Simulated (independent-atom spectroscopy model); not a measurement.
X-ray reflectivity of Pt / Ti / GaAs

Calculated: specular X-ray reflectivity by Parratt recursion with Névot-Croce roughness and Henke factors; no beam divergence or background; θ is the grazing angle of incidence, not 2θ. Photon energy 8047.8 eV; layers from the top.

```tsv
layer	density (g/cm³)	thickness (nm)	roughness of its top (nm)
Pt	19.6	34.2	0.24
Ti	3.96	3.29	0.82
GaAs	5.32	substrate	0.59
```

```
θ (°)  log₁₀ R
 0.08    -0.01
 0.11    -0.02
 0.14    -0.02
 0.17    -0.03
  0.2    -0.03
 0.23    -0.04
 0.26    -0.04
 0.29    -0.05
 0.32    -0.06
 0.35    -0.07
 0.38    -0.08
 0.41    -0.09
 0.44    -0.11
 0.47    -0.13
  0.5    -0.17
 0.53    -0.23
 0.56    -0.39
 0.59    -0.61
 0.62    -0.85
 0.65    -0.94
 0.68    -1.24
 0.71    -1.18
 0.74    -1.39
 0.77    -1.59
  0.8    -1.45
 0.83    -1.67
 0.86    -1.91
 0.89    -1.72
 0.92    -1.83
 0.95    -2.17
 0.98    -2.04
 1.01    -1.97
 1.04    -2.23
 1.07    -2.39
  1.1    -2.21
 1.13    -2.25
 1.16    -2.53
 1.19    -2.55
 1.22    -2.41
 1.25    -2.51
 1.28    -2.74
 1.31    -2.72
 1.34    -2.62
 1.37    -2.72
  1.4    -2.92
 1.43    -2.90
 1.46    -2.81
 1.49    -2.90
 1.52    -3.08
 1.55    -3.07
```

The reflectivity stays below one half from 0.56° on. Away from its ends the grid shows 8 minima deeper than 0.02 in log₁₀ R, and log₁₀ R is -3.1 at 1.55°. Above the critical angle this step would barely resolve the fastest fringes.
